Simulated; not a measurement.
A starting guess for AlIr:

```yaml
crystal:
  lattice:
    - [1.53636, -4.67160, 0.00000]
    - [1.53636, 4.67160, 0.00000]
    - [0.00000, 0.00000, 3.85594]
  atoms:
    - { symbol: Al, position: [0.63900, 0.36100, 0.25000] }
    - { symbol: Ir, position: [0.91800, 0.08200, 0.25000] }
    - { symbol: Al, position: [0.36100, 0.63900, 0.75000] }
    - { symbol: Ir, position: [0.08200, 0.91800, 0.75000] }
```

### Question
What pressure and largest force component does PBEsol (plane waves, PAW) find here?

### Answer
23.1 GPa and 3.35 eV/Å.

### Question
Cell and atoms are relaxed under the start's symmetry. What changes?

### Answer
The volume grows by 4.2 % and the energy changes by -265 meV/atom; space group Cmcm. Structure at the end of this first relaxation, on an 11 × 11 × 9 k-mesh:
```yaml
crystal:
  lattice:
    - [1.43250, -4.77479, 0.00000]
    - [1.43250, 4.77479, 0.00000]
    - [0.00000, 0.00000, 4.21663]
  atoms:
    - { symbol: Al, position: [0.64713, 0.35287, 0.25000] }
    - { symbol: Ir, position: [0.91042, 0.08958, 0.25000] }
    - { symbol: Al, position: [0.35287, 0.64713, 0.75000] }
    - { symbol: Ir, position: [0.08958, 0.91042, 0.75000] }
```

The start of the workflow was typed in or built on a structure type; neither database checked (COD, Materials Project) lists it. Its standing as an ambient phase is unchecked. The PBEsol relaxation kept the symmetry of its start; whether a distortion lowers the energy is not shown. No spin polarisation was allowed. Spin–orbit coupling is left out wherever it is not named.

Potentials: the later of the program's two PAW sets.
